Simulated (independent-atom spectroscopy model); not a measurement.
## Neutron scattering length density of Mn₂Hg₅

Material: Mn₂Hg₅, density 12.949 g/cm³ (from a cell in the Crystallography Open Database). Computed from tabulated neutron scattering lengths and cross sections; absorption goes as the wavelength, and magnetic scattering is left out.

Wavelength 2.5 Å.

| Property | Result |
| --- | --- |
| Scattering length density | 3.89 × 10⁻⁶ Å⁻² |
| Absorption coefficient | 18.4 cm⁻¹ |
| Incoherent coefficient | 0.237 cm⁻¹ |
| N × coherent cross section (no crystal structure) | 0.734 cm⁻¹ |
| 1/e length, absorption and incoherent | 0.537 mm |
| X-ray scattering length density at Cu Kα (rₑNΣf₁, Henke) | 84.8 × 10⁻⁶ Å⁻² |
